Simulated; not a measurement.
Energy landscape near a InP structure

The calculation used DFT PBEsol, scalar-relativistic, plane waves, PAW.

Plane waves to 420 eV, a k mesh through Γ of 12×12×6 on the computed 4-atom cell and Gaussian smearing (0.05 eV); no spin polarisation.

Reference cell:

```
In P
1.0
     4.16811    0.00000    0.00000
    -2.08406    3.60969    0.00000
     0.00000    0.00000    6.83999
In P
2 2
Direct
  0.66667 0.33333 0.50020
  0.33333 0.66667 0.00020
  0.66667 0.33333 0.87480
  0.33333 0.66667 0.37481
```

Each variant moves atoms of this cell by the vectors given, if any (Å), and then applies a symmetric strain (tensor components, Cartesian axes). The reference cell isn't relaxed at this level. Energies are per atom at zero smearing, counted from the lowest variant. Pressure is positive in compression.

1. strain (xx yy zz yz xz xy, %) 0.53 0.53 -5.47 0.00 0.00 0.00; moves: In1 (0.000, 0.000, 0.284); In2 (0.000, 0.000, -0.366); P3 (0.000, 0.000, 0.168); P4 (0.000, 0.000, -0.086)
2. strain (xx yy zz yz xz xy, %) -1.58 -1.58 -0.08 0.00 0.00 0.00; moves: In1 (0.000, 0.000, 0.150); In2 (0.000, 0.000, 0.150); P3 (0.000, 0.000, -0.150); P4 (0.000, 0.000, -0.150)
3. strain (xx yy zz yz xz xy, %) -1.47 -1.47 7.53 0.00 0.00 0.00; moves: In1 (0.000, 0.000, 0.150); In2 (0.000, 0.000, 0.150); P3 (0.000, 0.000, -0.150); P4 (0.000, 0.000, -0.150)
4. strain (xx yy zz yz xz xy, %) -0.96 -0.96 0.54 0.00 0.00 0.00; moves: In1 (0.000, 0.000, 0.250); In2 (0.000, 0.000, 0.250); P3 (0.000, 0.000, -0.250); P4 (0.000, 0.000, -0.250)

| result | ΔE (meV/atom) | P (GPa) | largest force (eV/Å) | gap on mesh (eV) |
| --- | --- | --- | --- | --- |
| A | 0.0 | -3.39 | 2.01 | 0 |
| B | 104.3 | 3.63 | 4.33 | 0 |
| C | 632.0 | 9.63 | 8.55 | 0.20 |
| D | 59.0 | 3.67 | 3.67 | 0.40 |

Q: Which variant gave which result?

A: A is 3, B is 1, C is 4, D is 2.

This wurtzite form isn't the usual stable structure of the compound.

Time and hardware: 4 timed runs behind this (PBEsol single point; inputs of 4 atoms) needed 12 to 20 s of wall time each, on one thread (processor not recorded). The program was a development build.
